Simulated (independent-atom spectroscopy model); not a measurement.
Neutron scattering length density of Fe₃N

Material: Fe₃N, density 7.125 g/cm³ (from a cell in the Crystallography Open Database). Computed from tabulated neutron scattering lengths and cross sections; absorption goes as the wavelength, and magnetic scattering is left out.

Wavelength 4 Å.

```
Scattering length density                                : 8.91 × 10⁻⁶ Å⁻²
Critical q                                               : 0.0212 Å⁻¹
Absorption coefficient                                   : 0.504 cm⁻¹
Incoherent coefficient                                   : 0.0402 cm⁻¹
N × coherent cross section (no crystal structure)        : 1.06 cm⁻¹
1/e length, absorption and incoherent                    : 18.4 mm
X-ray scattering length density at Cu Kα (rₑNΣf₁, Henke) : 54.3 × 10⁻⁶ Å⁻²
```
